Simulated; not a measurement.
HgF₂:
```
HgF2
1.0
    0.00000     2.76739     2.76739
    2.76739     0.00000     2.76739
    2.76739     2.76739     0.00000
Hg F
1 2
Direct
  0.00000   0.00000   0.00000
  0.75000   0.75000   0.75000
  0.25000   0.25000   0.25000
```

Relaxed with r²SCAN+D4. Special points in fractions of this cell's reciprocal vectors: Γ (0.000, 0.000, 0.000); X (0.500, 0.000, 0.500); U (0.625, 0.250, 0.625); K (0.375, 0.375, 0.750); L (0.500, 0.500, 0.500); W (0.500, 0.250, 0.750).

Q: List the band energies nearest the valence-band maximum at these points for the unnamed program at the r²SCAN+D4 with spin–orbit coupling level (PAW).

A: In eV from the valence-band maximum; about four levels below and three above (degenerate sets whole), none deeper than 8.9 eV; … stands for higher levels left out; points with the same levels are listed once.

```tsv
k	below	above
Γ	-0.48 -0.48 -0.48 -0.48 0.00 0.00	1.07 1.07 …
X	-0.69 -0.69 -0.45 -0.45	5.48 5.48 …
U	-1.03 -1.03 -0.52 -0.52	5.43 5.43 …
L	-0.72 -0.72 -0.18 -0.18	4.81 4.81 …
W	-1.63 -1.63 -0.48 -0.48	5.50 5.50 …
```

Space group Fm-3m (fluorite). The first step of the workflow began from a Materials Project structure, measured or hypothetical; the Crystallography Open Database files this formula in space group No. 225, but the cells were not matched. Its standing as an ambient phase is unchecked. Symmetry was held in the r²SCAN+D4 relaxation; its stability against distortions is not shown here.

Potentials: the later of the program's two PAW sets.
